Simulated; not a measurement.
Cu:
```
Cu
1.0
    2.42955     0.00000     0.00000
   -1.21478     2.10405     0.00000
    0.00000     0.00000    26.00000
Cu
1
Direct
  0.00000   0.00000   0.50000
```
Free-standing layer in the xy plane with vacuum along z and no interaction between images.

In-plane strain on the PBE-relaxed layer, atoms relaxed; PBE in a plane-wave PAW code. Strained cells keep their symmetry and size, so buckling under compression is not allowed; words on stability below refer to the unstrained layer.

```csv
strain x / y (%),ΔE (meV/atom),tension xx (N/m),tension yy (N/m),work function (eV)
-4 / -4,61.6,-5.43,-5.43,4.79
-2 / -2,14.2,-2.36,-2.36,4.84
-1 / 0,…,…,…,…
0 / 0,0.0,0.00,0.00,4.88
1 / 0,1.1,0.69,0.29,4.89
2 / 2,…,…,…,…
4 / 4,45.2,3.16,3.16,4.93
```

Problem. Some entries are withheld; supply them.

Solution. 
- -1 / 0, ΔE (meV/atom): 1.2
- -1 / 0, tension xx (N/m): -0.78
- -1 / 0, tension yy (N/m): -0.30
- -1 / 0, work function (eV): 4.87
- 2 / 2, ΔE (meV/atom): 12.2
- 2 / 2, tension xx (N/m): 1.80
- 2 / 2, tension yy (N/m): 1.80
- 2 / 2, work function (eV): 4.91

Space group P6/mmm (flat triangular-type). The layer was typed in or built on a layer type; whether it exists free-standing was not checked. It is flat by the symmetry kept. The PBE relaxation kept the symmetry of its start; whether a distortion lowers the energy is not shown. No spin polarisation was allowed.

Potentials: the later of the program's two PAW sets.
